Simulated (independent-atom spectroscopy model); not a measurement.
Simulated: specular X-ray reflectivity by Parratt recursion with Névot-Croce roughness and Henke factors; no beam divergence or background; θ is the grazing angle of incidence, not 2θ. Photon energy 10000 eV (λ = 1.2398 Å).

**Question.** A film of AlN lies on GaAs (density 5.32 g/cm³, roughness 0.14 nm). What thickness, density and surface roughness give this curve?

| θ (°) | log₁₀ R |
| --- | --- |
| 0.1 | 0.00 |
| 0.15 | -0.01 |
| 0.2 | -0.02 |
| 0.25 | -0.51 |
| 0.3 | -1.74 |
| 0.35 | -2.80 |
| 0.4 | -3.76 |
| 0.45 | -3.16 |
| 0.5 | -2.92 |
| 0.55 | -2.86 |
| 0.6 | -2.88 |
| 0.65 | -2.96 |
| 0.7 | -3.08 |
| 0.75 | -3.24 |
| 0.8 | -3.44 |
| 0.85 | -3.70 |
| 0.9 | -4.03 |
| 0.95 | -4.49 |
| 1 | -5.27 |
| 1.05 | -6.25 |
| 1.1 | -5.13 |
| 1.15 | -4.74 |
| 1.2 | -4.56 |
| 1.25 | -4.49 |
| 1.3 | -4.48 |
| 1.35 | -4.52 |
| 1.4 | -4.61 |
| 1.45 | -4.74 |
| 1.5 | -4.93 |
| 1.55 | -5.17 |
| 1.6 | -5.50 |
| 1.65 | -5.91 |
| 1.7 | -6.24 |
| 1.75 | -6.09 |
| 1.8 | -5.83 |
| 1.85 | -5.66 |
| 1.9 | -5.56 |
| 1.95 | -5.52 |
| 2 | -5.53 |
| 2.05 | -5.58 |
| 2.1 | -5.67 |
| 2.15 | -5.78 |
| 2.2 | -5.92 |
| 2.25 | -6.08 |
| 2.3 | -6.23 |
| 2.35 | -6.33 |
| 2.4 | -6.37 |
| 2.45 | -6.35 |
| 2.5 | -6.32 |
| 2.55 | -6.29 |

**Answer.** The curve was made with thickness 5.24 nm, density 2.77 g/cm³ and roughness 0.5 nm. In a fit the fringe spacing fixes the thickness, the fringe contrast the density (the film is lighter than the substrate, whose critical angle can dominate), and the decay at high angle the roughness. Three successive clear minima on this grid, from 1.05° to 2.4°, give λ/(2Δsin θ) ≈ 5.3 nm without a refraction correction.
